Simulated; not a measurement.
LaCl3 in space group P6_3/m (No. 176; La on 2c, Cl on 6h) at seven volumes, the unnamed program at the HSE06 level (PAW), shape and atoms relaxed at each. One row is withheld.

```json
[
 {"V (Å³/atom)": "24.612", "P (GPa)": "3.85"},
 {"V (Å³/atom)": "25.424", "P (GPa)": "2.34"},
 {"V (Å³/atom)": "26.235", "P (GPa)": "1.08"},
 {"V (Å³/atom)": "27.047", "P (GPa)": "0.00"},
 {"V (Å³/atom)": "27.858", "P (GPa)": "?"},
 {"V (Å³/atom)": "28.669", "P (GPa)": "-1.57"},
 {"V (Å³/atom)": "29.481", "P (GPa)": "-2.06"}
]
```

### Question
Fit the shown pressures and predict the withheld one.

### Answer
Third-order Birch–Murnaghan: P = (3/2)B₀(x^(7/2) − x^(5/2))[1 + (3/4)(B′ − 4)(x − 1)] with x = (V₀/V)^(2/3). Least squares on the six rows gives V₀ = 27.062 Å³/atom, B₀ = 31.17 GPa, B′ = 5.66. At V = 27.858, x = 0.9809 and P = -0.83 GPa. The run itself gave -0.90 GPa.

The workflow started from a Materials Project entry (that database holds measured and hypothetical structures alike); the Crystallography Open Database copy checked does not list it. Whether it is the stable phase at ambient conditions was not checked. The cell was relaxed with HSE06 under the symmetry of its start; its stability against distortions is not shown here. Spin–orbit coupling is left out wherever it is not named.

Potentials: the later of the program's two PAW sets.
